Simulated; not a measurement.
A comparison from first-principles data. Relaxing one composition in several structure types shows which are competitive, which pressure would favour, and how volume and gap change with structure.

The yardstick is RhGe2, MoSi2 or CaC2 type. The reference is the lowest phase computed, which need not be the stable form in nature.

Where the numbers come from: energy: PBE, total energy at 0 K with the change to a 700 eV cutoff added (comparable within one formula alone); volume per atom: PBE, relaxed cell; gap: PBE; bulk modulus: PBE, equation-of-state fit.

Started from generated or typed cells, with no claim that the phase is known: RhGe2, C54 type, Fddd; RhGe2, AlB2 type, P6/mmm; RhGe2, C49 type, Cmcm; RhGe2, MoSi2 or CaC2 type. No gap (0.00) means none at this level, which can close a small real gap. Spin–orbit coupling is left out unless named.

The figures follow from the printed values by these rules: ΔE = E − E_ref; ΔV = V − V_ref; temperature scale ΔE/k_B = 11.605 K/meV × ΔE.

| crystal | E (eV/atom) | V (Å³/atom) | gap (eV) | B₀ (GPa) | ΔE (meV/atom) | ΔV (Å³/atom) | ΔE/k_B (K) |
|---|---|---|---|---|---|---|---|
| RhGe2, C54 type, Fddd | −4997.697 | 15.90 | 0.00 | 122 | 46.0 | −0.04 | 530 |
| RhGe2, AlB2 type, P6/mmm | −4997.374 | 16.36 | 0.00 | 109 | 627.3 | 0.42 | 7300 |
| RhGe2, C49 type, Cmcm | −4997.714 | 16.05 | 0.00 | 115 | 29.0 | 0.11 | 340 |
| RhGe2, MoSi2 or CaC2 type, reference | −4997.743 | 15.94 | 0.00 | 124 | 0.0 | 0.00 | 0 |

Task: A slip was made in one value of «ΔE (meV/atom)» and carried on. Locate it and redo the row.

Result: The row of RhGe2, AlB2 type, P6/mmm shows 627.3. From its own inputs, ΔE = 1000 × (−4997.374 − (−4997.743)) = 369.0 meV/atom. Carried on: ΔE/k_B: 11.605 × 369.0 = 4300 K. The other rows agree with the rules.

With the correction: Ranking by ΔE, lowest first: RhGe2, MoSi2 or CaC2 type (0.0 ± 5.0), RhGe2, C49 type, Cmcm (29.0 ± 5.0), RhGe2, C54 type, Fddd (46.0 ± 5.0), RhGe2, AlB2 type, P6/mmm (369.0 ± 5.0). The ± follows from allowances picked for this note (energy 0.004 eV/atom, 3 meV/atom on the figure itself), carried to first order and added in quadrature, each row's own inputs moving alone; ≈ joins neighbours closer than their two ± added in quadrature.

Vibrational free energy is left out, and phases that were not computed could lie lower. Rows are a sample of the computed phases of this formula. Limits of the draw: a spread of over 30 meV/atom, none over 0.9 eV/atom above the reference, within 8 meV/atom of the lowest or within 3 meV/atom of a neighbour. As a rule kept out of such tables: 4f compounds, open-shell compounds run without a Hubbard term, cells found unstable in the tests at hand, cells close to a higher symmetry, and runs set to a pressure or over 12 % in volume from the crystal's fullest run.
